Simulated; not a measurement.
GaN:
```
CELL_PARAMETERS angstrom
      0.00000     2.10968     2.10968
      2.10968     0.00000     2.10968
      2.10968     2.10968     0.00000
ATOMIC_POSITIONS crystal
  N  0.00000 0.00000 0.00000
  Ga 0.50000 0.50000 0.50000
```

Relaxed with PBEsol.

Question: Give the optical modes at the zone centre with their infrared and Raman activity from DFPT, the unnamed program at the PBEsol level (PAW).

Answer: Transverse frequencies, without the LO–TO term; a row sums one degenerate level.

```csv
ω (cm⁻¹),degeneracy,IR ((D/Å)²/amu),Raman (Å⁴/amu),activity,symmetry
247,3,75.86,0,IR,T1u
```

Question: How high does the top mode go among those that the LO–TO term moves?

Answer: 641 cm⁻¹ for q along x.

Space group Fm-3m (rock salt). This is a known high-pressure phase of the composition, computed here at zero pressure and temperature. The cell was relaxed with PBEsol under the symmetry of its start; phonons on a q-mesh show no instability.

Potentials: the later of the program's two PAW sets.
